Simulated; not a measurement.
**PbO-type LaN**

The computed numbers are results of PBE, scalar-relativistic (no spin polarisation) in a plane-wave PAW code at 420 eV, 8×8×10 k-mesh, Gaussian smearing of 0.05 eV; PAW files: the program's generated set soft_2.

```
La N
1.0
     4.45725    0.00000    0.00000
     0.00000    4.45725    0.00000
     0.00000    0.00000    3.77139
La N
2 2
Cartesian
  2.2286 0.0000 0.9800
  0.0000 2.2286 2.7914
  0.0000 0.0000 0.0000
  2.2286 2.2286 0.0000
```

This is a trial structure; measured cells of the compound in the Crystallography Open Database are in space group Fm-3m (rock salt).

The cell is relaxed to zero pressure at this level.

The cell has space group P4/nmm (read at 0.01 Å). In it the stress is 0.00, 0.00, -0.01, 0.00, 0.00, 0.00 GPa and the largest force component 0.000 eV/Å. Each change below starts from this cell, without further relaxation. Stress is in GPa, positive in compression, in the order xx, yy, zz, yz, xz, xy; energies are counted from the cell above.

What happens when atom 3 (N) is moved by 0.12 Å along y?

The energy changes by 42.4 meV per cell, and the force on it along the shift is -0.716 eV/Å (−F/u = 5.97 eV/Å²). Stress: 0.26, 0.51, 0.11, -0.30, 0.00, 0.00. The gap on the mesh goes from 1.72 eV to 1.70 eV.
```tsv
atom	Fx (eV/Å)	Fy	Fz
La1	0.000	0.240	-0.014
La2	0.000	0.154	-0.077
N3	0.000	-0.716	0.078
N4	0.000	0.322	0.014
```
In a harmonic crystal the energy would rise by −½F·u = ½ × 5.97 × 0.12² eV = 43.0 meV, which matches.

What happens when atom 4 (N) is moved by 0.08 Å along z?

The energy changes by 12.1 meV per cell, and the force on it along the shift is -0.301 eV/Å (−F/u = 3.76 eV/Å²). Stress: -1.13, 1.35, -0.01, 0.00, 0.00, 0.00. The gap on the mesh goes from 1.72 eV to 1.70 eV.
| atom | Fx (eV/Å) | Fy | Fz |
| --- | --- | --- | --- |
| La1 | 0.000 | 0.000 | 0.232 |
| La2 | 0.000 | 0.000 | 0.206 |
| N3 | 0.000 | 0.000 | -0.137 |
| N4 | 0.000 | 0.000 | -0.301 |
In a harmonic crystal the energy would rise by −½F·u = ½ × 3.76 × 0.08² eV = 12.0 meV, which matches.

What stress follows from an engineering strain of 3 % in xy, atoms carried along?

0.01, 0.01, 0.00, 0.00, 0.00, -3.56 GPa; the energy changes by 25.0 meV per cell. The gap on the mesh goes from 1.72 eV to 1.53 eV.
The change of the stress over the strain gives a clamped-atom stiffness of about 119 GPa for this component.
In a harmonic crystal the energy would rise by V(½Cε² − σ₀ε), with σ₀ the stress of the unstrained cell, = 25.0 meV, which matches.

A single strain component, atoms carried along, gave the stress 0.01, 0.02, 0.00, 0.34, 0.00, 0.00. Which component, and about how large?

An engineering strain of -1 % in yz; the energy changes by 0.8 meV per cell.

All atoms and the cell are disturbed at random:
```xyz
4
Lattice="4.5170 0.0409 0.0017 0.0409 4.4858 0.0272 0.0014 0.0230 3.8112" Properties=species:S:1:pos:R:3 pbc="T T T"
La    2.3145    0.0724    1.0199
La    0.0047    2.2271    2.7561
N     0.0711   -0.0690    0.0946
N     2.1690    2.3193   -0.0306
```
Give the energy change, the stress and the forces.

264.1 meV per cell; stress -3.60, -6.02, -5.42, -0.88, -0.85, -2.44 GPa. The gap on the mesh goes from 1.72 eV to 1.57 eV.
```tsv
atom	Fx (eV/Å)	Fy	Fz
La1	-0.567	-0.510	-0.680
La2	0.439	0.492	1.071
N3	-0.716	0.608	-0.240
N4	0.844	-0.590	-0.152
```

All atoms and the cell are disturbed at random:
```xyz
4
Lattice="4.5120 -0.0467 0.0204 -0.0467 4.4012 0.0562 0.0173 0.0476 3.7354" Properties=species:S:1:pos:R:3 pbc="T T T"
La    2.1982   -0.0693    0.9704
La   -0.1084    2.1916    2.7574
N     0.1020    0.1131   -0.0576
N     2.2908    2.1667    0.1418
```
Give the energy change, the stress and the forces.

222.7 meV per cell; stress -0.69, 6.23, 1.68, -1.17, -0.48, 2.28 GPa. The gap on the mesh goes from 1.72 eV to 1.61 eV.
```tsv
atom	Fx (eV/Å)	Fy	Fz
La1	0.113	0.321	0.437
La2	0.552	0.606	-0.145
N3	-0.617	-1.064	0.150
N4	-0.047	0.138	-0.442
```

Semilocal functionals underestimate band gaps, commonly by a third or more. Spin–orbit coupling, which matters for such heavy elements, is left out.

Timing: 7 timed runs behind this (PBE single point; inputs of 4 atoms) needed 4.8 to 25 s of wall time each (median 22 s), on 2 threads of Arm Neoverse V2. Launch command: `dft run input.yaml --threads 2 --pin off --max-ram 2662MiB --backend cpu --events-out ev --progress --plain --runs-dir out`. The hosts were shared, and the program was a development build.
